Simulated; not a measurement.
The 4H polytype of diamond, C in space group P6_3/mmc (No. 194; C on 4e, C on 4f) at seven volumes, DFT-PBEsol with PAW potentials, shape and atoms relaxed at each. One row is withheld.

| V (Å³/atom) | P (GPa) | gap on the k-mesh (eV) |
|---|---|---|
| 5.110 | ? | ? |
| 5.278 | 31.19 | 4.61 |
| 5.447 | 14.49 | 4.53 |
| 5.615 | -0.02 | 4.45 |
| 5.784 | -12.62 | 4.38 |
| 5.952 | -23.57 | 4.32 |
| 6.121 | -33.09 | 4.25 |

**Question.** Fit the shown pressures and predict the withheld one.

**Answer.** Third-order Birch–Murnaghan: P = (3/2)B₀(x^(7/2) − x^(5/2))[1 + (3/4)(B′ − 4)(x − 1)] with x = (V₀/V)^(2/3). Least squares on the six rows gives V₀ = 5.615 Å³/atom, B₀ = 449.9 GPa, B′ = 3.68. At V = 5.110, x = 1.0648 and P = 50.41 GPa. The run itself gave 50.43 GPa.

**Question.** Do the same for the gap.

**Answer.** A parabola in y = ln(V/V₀) gives E_g = 4.45 + (-2.4)y + (1)y² eV; at y = -0.0942 the fit with unrounded coefficients gives 4.70 eV. The run gave 4.68 eV.

The first step of the workflow began from a Materials Project structure, measured or hypothetical. It is fully sp³-bonded, with a four-layer stacking, unlike graphite and the two-layer hexagonal diamond (lonsdaleite), which share this space group. The PBEsol relaxation kept the symmetry of its start; whether a distortion lowers the energy is not shown.

Potentials: the earlier of the program's two PAW sets. The files were generated under PBE; for other functionals the program regenerates the frozen cores, and for LDA and PBEsol the local potential too.
